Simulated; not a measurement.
SrHfO$_{3}$:
```
SrHfO3
1.0
    4.10580     0.00000     0.00000
    0.00000     4.10580     0.00000
    0.00000     0.00000     4.10580
Sr Hf O
1 1 3
Cartesian
  2.05290   2.05290   2.05290
  0.00000   0.00000   0.00000
  0.00000   2.05290   0.00000
  2.05290   0.00000   0.00000
  0.00000   0.00000   2.05290
```

Cartesian axes are those of the cell as given.

**Question.** Give the high-frequency dielectric tensor and the Born effective charge tensors of the independent atoms from DFPT, PBEsol in a plane-wave PAW code.

**Answer.** 
ε∞:
```
4.47  0.00  0.00
0.00  4.47  0.00
0.00  0.00  4.47
```
Z* of atom 1 (Sr), rows: field, columns: displacement, in e:
```
2.59  0.00  0.00
0.00  2.59  0.00
0.00  0.00  2.59
```
Z* of atom 2 (Hf), rows: field, columns: displacement, in e:
```
5.76  0.00  0.00
0.00  5.76  0.00
0.00  0.00  5.76
```
Z* of atom 3 (O), rows: field, columns: displacement, in e:
```
-1.86   0.00   0.00
 0.00  -4.64   0.00
 0.00   0.00  -1.86
```

Static charges for comparison (Bader): Sr1 +1.59, Hf2 +2.56, O3 -1.38 e. Born charges measure polarisation by displacement and can exceed these by far.

Space group Pm-3m (cubic perovskite). The first step of the workflow began from a Materials Project structure, measured or hypothetical; the Crystallography Open Database files this formula in space group No. 221, but the cells were not matched. Its standing as an ambient phase is unchecked. The cell was relaxed with PBEsol under the symmetry of its start; its stability against distortions is not shown here. The run is not spin-polarised. Scalar-relativistic: spin–orbit coupling is off unless named, which matters more the heavier the elements.

Potentials: the later of the program's two PAW sets.
